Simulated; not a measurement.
Problem. Each is relaxed and computed with DFT-PBEsol with PAW potentials. Which is the only metal?
A) SiW, rock salt
B) CdWO4, P2/c (Cd on 2f, W on 2e, O on 4g, O on 4g)
C) SiC, P6_422 (Si on 3c, C on 3d)
D) WO3, Pmma (W on 2e, O on 2f, O on 2e, O on 2a)

Solution. A, SiW, rock salt. SiW: metal; WO3: gap 0.59 eV (indirect); SiC: gap 0.77 eV (indirect); CdWO4: gap 2.92 eV (indirect). Constructed cells (a structure type filled with these elements, in neither database checked): SiW, rock salt. Typed or built starts, not in the databases checked: SiC, P6_422 (Si on 3c, C on 3d). Not the usual ambient phase: SiC, P6_422 (Si on 3c, C on 3d). Standing as an ambient phase not checked: WO3, Pmma (W on 2e, O on 2f, O on 2e, O on 2a); CdWO4, P2/c (Cd on 2f, W on 2e, O on 4g, O on 4g). Unstable at this level: SiW, rock salt; WO3, Pmma (W on 2e, O on 2f, O on 2e, O on 2a). All cells were relaxed under the symmetry of their starts (and spin orders); stability against distortions was not tested throughout. Rows with no word on spin ran without spin polarisation. Scalar-relativistic: spin–orbit coupling is off unless named, which matters more the heavier the elements.

Potentials: the later of the program's two PAW sets.
